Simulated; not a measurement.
GaP (zinc blende, F-43m) at seven volumes, r²SCAN (plane waves, PAW), scaled uniformly. One row is withheld.

```csv
V (Å³/atom),P (GPa),gap on the k-mesh (eV)
18.430,?,?
19.038,6.23,1.74
19.645,2.87,1.80
20.253,0.01,1.85
20.860,-2.43,1.90
21.468,-4.49,1.85
22.076,-6.24,1.61
```

**Question.** Fit the shown pressures and predict the withheld one.

**Answer.** P = (3/2)B₀(x^(7/2) − x^(5/2))[1 + (3/4)(B′ − 4)(x − 1)] with x = (V₀/V)^(2/3). Least squares on the six rows gives V₀ = 20.254 Å³/atom, B₀ = 87.7 GPa, B′ = 4.44. At V = 18.430, x = 1.0649 and P = 10.21 GPa. The run itself gave 10.17 GPa.

**Question.** Do the same for the gap.

**Answer.** A parabola in y = ln(V/V₀) gives E_g = 1.89 + (0.5)y + (-38)y² eV; at y = -0.0944 that is 1.50 eV. The run gave 1.67 eV, so one smooth curve does not hold; the edges may move to other bands or points.

The cell was relaxed with r²SCAN under the symmetry of its start; phonons on a q-mesh show no instability. Spin–orbit coupling is left out wherever it is not named.

Potentials: the earlier of the program's two PAW sets. The files were generated under PBE; for other functionals the program regenerates the frozen cores, and for LDA and PBEsol the local potential too.
